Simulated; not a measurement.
Input:

Input:
```yaml
crystal:
  lattice:
    - [4.9151464242, 0.0, 0.0]
    - [0.0, 3.7103390607, 0.0]
    - [0.0, 0.0, 7.0044394372]
  atoms:
    - { symbol: Ni, position: [0.5419158081, 0.25, 0.7930603737] }
    - { symbol: Ni, position: [0.0419158081, 0.25, 0.7069396263] }
    - { symbol: Ni, position: [0.4580841919, 0.75, 0.2069396263] }
    - { symbol: Ni, position: [0.9580841919, 0.75, 0.2930603737] }
    - { symbol: Ni, position: [0.1716060686, 0.25, 0.0600213233] }
    - { symbol: Ni, position: [0.6716060686, 0.25, 0.4399786767] }
    - { symbol: Ni, position: [0.8283939314, 0.75, 0.9399786767] }
    - { symbol: Ni, position: [0.3283939314, 0.75, 0.5600213233] }
    - { symbol: Si, position: [0.7088596104, 0.25, 0.1137070869] }
    - { symbol: Si, position: [0.2088596104, 0.25, 0.3862929131] }
    - { symbol: Si, position: [0.2911403896, 0.75, 0.8862929131] }
    - { symbol: Si, position: [0.7911403896, 0.75, 0.6137070869] }
kpoints:
  mp_grid: { grid: [8, 11, 6] }
hamiltonian:
  xc: r2scan
  pseudopotentials: { kind: paw }
scf:
  occupations: { method: gaussian, width: 0.05 }
relax:
  f_tol: 0.01
  max_steps: 60
  cell: { stress_tol: 0.03 }
output: { eigenvalues: true }
```

Output (shortened):

```
Pseudopotential: Ni, paw, valence charge 18
Pseudopotential: Si, paw, valence charge 4
Functional definition: r2SCAN
Crystal: 12 atoms, lattice volume = 127.739 Å³
Basis set: ecut = 500 eV, 3233 PW (Γ), exchange–correlation on 144×120×216 points (64 copies of the dense FFT grid, shifted against one another)
Bands: 96, of which v1, the nominal top of the filled ones, is band 80 counted from 1 (79 counted from 0)
Symmetry: 8 space group operations
Space group: Pnma (ITA 62), of the structure as read, at distance tolerance 5.0e-5 Å
k-points: 120 of 528
SCF 1 converged in 12 iterations: F = -49324.937857 eV  dr2 = 8.22e-8
relax step   1: F+E_penalty+E_count = -49324.93785689 eV  Δ(F+E_penalty+E_count) = +0.000e0 eV  max|allowed force component| = 3.539e-2 eV/Å  Δτ_max = 0.0000 Å  P = -0.062 GPa  Ω = 127.739 Å³  (12 SCF iters, dr2 threshold 1.00e-7 eV, accepted)
Crystal: 12 atoms, lattice volume = 127.760 Å³
SCF 2 converged in 6 iterations: F = -49324.939511 eV  dr2 = 3.89e-7
relax step   2: F+E_penalty+E_count = -49324.93951112 eV  Δ(F+E_penalty+E_count) = -1.654e-3 eV  max|allowed force component| = 2.724e-2 eV/Å  Δτ_max = 0.0017 Å  P = -0.045 GPa  Ω = 127.760 Å³  energy of the carried Pulay correction = -1.801e-5 eV  (6 SCF …
Crystal: 12 atoms, lattice volume = 127.841 Å³
Basis set: ecut = 500 eV, 3231 PW (Γ), exchange–correlation on 144×120×216 points (64 copies of the dense FFT grid, shifted against one another)
SCF 3 converged in 7 iterations: F = -49324.941578 eV  dr2 = 3.53e-7
relax step   3: F+E_penalty+E_count = -49324.94157802 eV  Δ(F+E_penalty+E_count) = -2.067e-3 eV  max|allowed force component| = 1.812e-2 eV/Å  Δτ_max = 0.0062 Å  P = +0.018 GPa  Ω = 127.841 Å³  energy of the carried Pulay correction = -8.588e-5 eV  (7 SCF …
Crystal: 12 atoms, lattice volume = 127.924 Å³
SCF 4 converged in 9 iterations: F = -49324.941746 eV  dr2 = 6.17e-9
relax step   4: F+E_penalty+E_count = -49324.94174576 eV  Δ(F+E_penalty+E_count) = -1.677e-4 eV  max|allowed force component| = 9.432e-3 eV/Å  Δτ_max = 0.0081 Å  P = -0.004 GPa  Ω = 127.924 Å³  energy of the carried Pulay correction = -1.561e-4 eV  (9 SCF …
Crystal: 12 atoms, lattice volume = 127.924 Å³
Basis set: ecut = 500 eV, 3231 PW (Γ), exchange–correlation on 160×108×216 points (64 copies of the dense FFT grid, shifted against one another)
SCF 5 converged in 7 iterations: F = -49324.941906 eV  dr2 = 3.82e-11
relax step   5: F+E_penalty+E_count = -49324.94190641 eV  Δ(F+E_penalty+E_count) = -1.606e-4 eV  max|allowed force component| = 9.407e-3 eV/Å  Δτ_max = 0.0000 Å  P = -0.002 GPa  Ω = 127.924 Å³  stress off target by 1.46e-2 GPa  SCF on the basis re-selected at …
SCF converged after 7 iterations
Free energy (F): -49324.941906 eV
Harris-Foulkes:  -49324.941906 eV  (|F-HF|=0.00e0)
Internal energy: -49324.934946 eV  (E = F + TS)
E sigma→0 (E₀):  -49324.938426 eV
Entropy (-TS):   -0.006960 eV (-0.580 meV/atom)
Fermi energy:    17.575152 eV
--- Per-component energies (eV) ---
  E_band       = -2427.707970
  E_kinetic    = 2461.975819
  E_local      = -31515.744483  (includes V_loc(G=0)·N_el)
  E_nonlocal   = 5234.450959
  E_hartree    = 13502.322965
  E_xc         = -849.969083
  E_vxc        = -1158.144289  (∫ρ·V_xc dr)
  E_paw        = -15252.589712  (= ΣΔE_a)
  E_vpaw       = -4534.958151  (= ΣTr[D̂ρ^β])
  E_aug_tail   = 0.001901  (compensation charges beyond the density's cutoff)
  E_vtau       = 80.064910  (kinetic-family band-sum trace: ∫τ·v_τ [+ j·A + Jᵃ·Aᵃ] dr)
  E_ewald      = -22902.677031
  E_core_change = -2.706281  (= ΣΔE_core)
  E_smearing   = -0.006960  (= −TS)
  E_closure    = 0.000000  (closes the sum)
  Σ components = -49324.941906   (vs F -49324.941906, Δ=0.00e0)
--- Forces (eV/Å), atoms counted from 1 ---
  atom   1  Ni    -0.00301620     0.00000000    -0.00226303
  atom   2  Ni    -0.00301620     0.00000000     0.00226303
  atom   3  Ni     0.00301620     0.00000000     0.00226303
  atom   4  Ni     0.00301620     0.00000000    -0.00226303
  atom   5  Ni    -0.00750456     0.00000000    -0.00107679
  atom   6  Ni    -0.00750456     0.00000000     0.00107679
  atom   7  Ni     0.00750456     0.00000000     0.00107679
  atom   8  Ni     0.00750456     0.00000000    -0.00107679
  atom   9  Si    -0.00940727     0.00000000    -0.00232727
  atom  10  Si    -0.00940727     0.00000000     0.00232727
  atom  11  Si     0.00940727     0.00000000     0.00232727
  atom  12  Si     0.00940727     0.00000000    -0.00232727
  max |Σ_I F_I| component: 6.94e-18 eV/Å
--- Stress (GPa, compression-positive) ---
        0.007377       0.000000       0.000000
        0.000000       0.001435       0.000000
        0.000000       0.000000      -0.014608
  P = ⅓ Tr σ = -0.0019 GPa (-0.019 kbar)
--- Band table (eV; the first three rows and the last of 120) ---
  k-point 0: bands = ["-89.7091", "-89.7085", "-89.7032", "-89.7032", "-89.5345", "-89.5340", "-89.5263", "-89.5262", "-48.7036", "-48.7004", "-48.6985", "-48.6932", "-48.6670", "-48.6554", "-48.6356", "-48.6264", "-48.6138", "-48.6100", "-48.5814", …
  k-point 1: bands = ["-89.7091", "-89.7086", "-89.7032", "-89.7032", "-89.5345", "-89.5341", "-89.5263", "-89.5262", "-48.7036", "-48.7011", "-48.6976", "-48.6934", "-48.6664", "-48.6565", "-48.6347", "-48.6269", "-48.6136", "-48.6103", "-48.5812", …
  k-point 2: bands = ["-89.7090", "-89.7087", "-89.7032", "-89.7032", "-89.5344", "-89.5341", "-89.5263", "-89.5262", "-48.7033", "-48.7021", "-48.6963", "-48.6940", "-48.6647", "-48.6591", "-48.6325", "-48.6281", "-48.6130", "-48.6111", "-48.5807", …
  k-point 119: bands = ["-89.7062", "-89.7062", "-89.7055", "-89.7055", "-89.5304", "-89.5304", "-89.5304", "-89.5304", "-48.7002", "-48.7002", "-48.6988", "-48.6988", "-48.6527", "-48.6527", "-48.6505", "-48.6505", "-48.5987", "-48.5987", "-48.5976", …
--- Relaxed structure (4 steps of the walk, 4 accepted, 1 SCFs on fresh bases) ---
  F+E_penalty+E_count = -49324.94190641 eV   max|allowed force component| = 9.407e-3 eV/Å   (the final SCF, on the basis selected at the relaxed cell)
  cell:  # Å, volume = 127.9239 Å³
    - [4.947471936075644, 0.0, -1.7118487292485697e-18]
    - [0.0, 3.6925511076502446, 0.0]
    - [-2.4395083512941316e-18, 0.0, 7.002319518503498]
  atoms:
    - { symbol: Ni, position: [0.5421282906808993, 0.25, 0.7949040074024125] }
    - { symbol: Ni, position: [0.042128290680899426, 0.25, 0.7050959925975877] }
    - { symbol: Ni, position: [0.4578717093191006, 0.75, 0.20509599259758757] }
    - { symbol: Ni, position: [0.9578717093191005, 0.75, 0.2949040074024125] }
    - { symbol: Ni, position: [0.17020445679350707, 0.25, 0.05994371033111896] }
    - { symbol: Ni, position: [0.670204456793507, 0.25, 0.44005628966888105] }
    - { symbol: Ni, position: [0.8297955432064925, 0.75, 0.9400562896688813] }
    - { symbol: Ni, position: [0.3297955432064929, 0.75, 0.5599437103311191] }
    - { symbol: Si, position: [0.7111903908618289, 0.25, 0.11467152596160866] }
    - { symbol: Si, position: [0.2111903908618289, 0.25, 0.3853284740383914] }
    - { symbol: Si, position: [0.2888096091381711, 0.75, 0.8853284740383918] }
    - { symbol: Si, position: [0.7888096091381711, 0.75, 0.6146715259616086] }
```

Cost: very roughly 17 core-minutes on shared cores.

The cell was relaxed with r²SCAN under the symmetry of its start. The run is not spin-polarised.

Potentials: the later of the program's two PAW sets.

The program is a plane-wave DFT code.
